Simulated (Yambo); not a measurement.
Yambo run on Se (space group R-3, No. 148). The wavefunctions come from this Quantum ESPRESSO step (PBE, PseudoDojo stringent norm-conserving files, scalar-relativistic):

```
&CONTROL
  calculation = 'nscf'
  pseudo_dir = './pseudo'
  outdir = './out'
/
&SYSTEM
  ibrav = 0
  nat = 6
  ntyp = 1
  ecutwfc = 104.0
  ecutrho = 416.0
  occupations = 'fixed'
  force_symmorphic = .true.
  nbnd = 532
/
&ELECTRONS
  conv_thr = 6.000000000000001e-09
  diago_full_acc = .true.
  diago_thr_init = 1e-08
/
ATOMIC_SPECIES
Se 78.9710 Se.upf
CELL_PARAMETERS angstrom
  5.335340819172   3.080360458168   1.521872679000
 -5.335340819172   3.080360458168   1.521872679000
  0.000000000000  -6.160720916335   1.521872679000
ATOMIC_POSITIONS crystal
Se   0.831506615600   0.695847896500   0.091190743100
Se   0.168493384400   0.304152103500   0.908809256900
Se   0.091190743100   0.831506615600   0.695847896500
Se   0.908809256900   0.168493384400   0.304152103500
Se   0.695847896500   0.091190743100   0.831506615600
Se   0.304152103500   0.908809256900   0.168493384400
K_POINTS automatic
2 2 2 0 0 0
```

Yambo input:

```
rim_cut
gw0
dyson
el_el_corr
HF_and_locXC
ppa
em1d
RandQpts= 1000000
RandGvec= 1 Ry
EXXRLvcs= 104 Ry
VXCRLvcs= 416 Ry
Chimod= "HARTREE"
% BndsRnXp
 55 | 531 |
%
NGsBlkXp= 12 Ry
% LongDrXp
 1.0 | 1.0 | 1.0 |
%
PPAPntXp= 27.2114 eV
% GbndRnge
 1 | 531 |
%
GTermKind= "BG"
DysSolver= "n"
ExtendOut
% QPkrange
 1 | 1 | 72 | 73 |
 2 | 2 | 72 | 73 |
 3 | 3 | 72 | 73 |
 4 | 4 | 72 | 73 |
%
```

k points by index: 1 = Γ, 2 = L, 3 = F, 4 = Z.

The o-*.qp file then holds:

```
#    K-point    Band    Eo [eV]    E [eV]    E-Eo [eV]    Vxc [eV]    Vnlxc [eV]    Sc|Eo [eV]    Sc|E [eV]    dSc/dw|Eo [eV]    Re(Z)    Im(Z)
#
    1    72    -0.519589    -0.874545    -0.354956    -14.16314    -16.29407    1.670163    1.775978    -8.109582    0.770400    -0.001591
    1    73    2.116561    2.313653    0.197092    -15.10563    -11.31464    -3.535752    -3.593892    -8.022589    0.772302    -0.001619
    2    72    0.000000    -0.307367    -0.307367    -14.62771    -16.72509    1.697774    1.790011    -8.162902    0.769238    -0.001634
    2    73    1.426515    1.601742    0.175228    -14.23876    -10.35489    -3.657954    -3.708643    -7.866938    0.775729    -0.001469
    3    72    -0.081003    -0.359414    -0.278410    -14.59226    -16.22265    1.270824    1.351981    -7.929800    0.774342    -0.001488
    3    73    1.167228    1.283197    0.115968    -14.09404    -10.57210    -3.372736    -3.405964    -7.790092    0.777432    -0.001584
    4    72    -0.723203    -1.055835    -0.332632    -14.21035    -16.49577    1.851360    1.952786    -8.294412    0.766389    -0.001682
    4    73    1.496819    1.633707    0.136888    -13.66146    -9.968888    -3.516690    -3.555686    -7.744202    0.778451    -0.002037
```
(The two width columns are left out.) Convergence of these settings isn't established.

Spin-orbit coupling is not included.

Geometry relaxed with PBEsol.

This is not the ordinary phase of the substance.
